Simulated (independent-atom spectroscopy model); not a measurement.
# X-ray reflectivity of Ag / MoSe₂ / GaAs

Model calculation of the specular X-ray reflectivity by Parratt recursion with Névot-Croce roughness and Henke factors; no beam divergence or background; θ is the grazing angle of incidence, not 2θ. Photon energy 6930.3 eV; layers from the top.

```
layer  density (g/cm³)  thickness (nm)  roughness of its top (nm)
   Ag            10.26            3.19                       0.72
MoSe₂             6.82            3.56                       0.64
 GaAs             5.32       substrate                       0.76
```

| θ (°) | log₁₀ R |
| --- | --- |
| 0.1 | -0.02 |
| 0.15 | -0.03 |
| 0.2 | -0.05 |
| 0.25 | -0.06 |
| 0.3 | -0.09 |
| 0.35 | -0.14 |
| 0.4 | -0.39 |
| 0.45 | -0.57 |
| 0.5 | -0.75 |
| 0.55 | -0.92 |
| 0.6 | -1.11 |
| 0.65 | -1.29 |
| 0.7 | -1.47 |
| 0.75 | -1.64 |
| 0.8 | -1.80 |
| 0.85 | -1.95 |
| 0.9 | -2.08 |
| 0.95 | -2.20 |
| 1 | -2.31 |
| 1.05 | -2.42 |
| 1.1 | -2.53 |
| 1.15 | -2.65 |
| 1.2 | -2.79 |
| 1.25 | -2.94 |
| 1.3 | -3.10 |
| 1.35 | -3.29 |
| 1.4 | -3.50 |
| 1.45 | -3.74 |
| 1.5 | -4.00 |
| 1.55 | -4.28 |
| 1.6 | -4.56 |
| 1.65 | -4.75 |
| 1.7 | -4.83 |
| 1.75 | -4.81 |
| 1.8 | -4.78 |
| 1.85 | -4.77 |
| 1.9 | -4.78 |
| 1.95 | -4.81 |
| 2 | -4.87 |
| 2.05 | -4.93 |
| 2.1 | -5.00 |
| 2.15 | -5.08 |
| 2.2 | -5.16 |
| 2.25 | -5.23 |
| 2.3 | -5.31 |
| 2.35 | -5.38 |
| 2.4 | -5.46 |
| 2.45 | -5.54 |
| 2.5 | -5.63 |
| 2.55 | -5.73 |

The reflectivity stays below one half from 0.4° on. Away from its ends the grid shows 1 minimum deeper than 0.02 in log₁₀ R, and log₁₀ R is -5.7 at 2.55°.
